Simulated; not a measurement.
ZnS in space group R3m (No. 160; Pearson symbol hR10) under volume change, the unnamed program at the PBE level (PAW), shape and atoms relaxed at each volume.

| V (Å³/atom) | E − E(relaxed) (meV/atom) | P (GPa) | gap on the k-mesh (eV) |
|---|---|---|---|
| 18.364 | 41.8 | 8.04 | 2.48 |
| 18.970 | 17.5 | 4.91 | 2.34 |
| 19.575 | 4.1 | 2.25 | 2.20 |
| 20.180 | 0.0 | 0.00 | 2.06 |
| 20.786 | 3.7 | -1.92 | 1.94 |
| 21.391 | 14.1 | -3.55 | 1.82 |
| 21.997 | 30.2 | -4.93 | 1.70 |

Task: What does a third-order Birch–Murnaghan fit give for V₀, B₀ and B′?

Result: V₀ = 20.18 Å³/atom, B₀ = 69.2 GPa, B′ = 4.4.

Task: How does the gap respond to pressure near equilibrium?

Result: dE_g/d ln V ≈ -4.3 eV, so dE_g/dP = −(dE_g/d ln V)/B₀ ≈ 63 meV/GPa (for the gap sampled on this mesh).

The first step of the workflow began from a Materials Project structure, measured or hypothetical; the Crystallography Open Database files this formula in space group No. 160, but the cells were not matched. It is not the phase usual at ambient conditions (space group No. 186, 216). The cell was relaxed with PBE under the symmetry of its start; its stability against distortions is not shown here.

Potentials: the later of the program's two PAW sets.
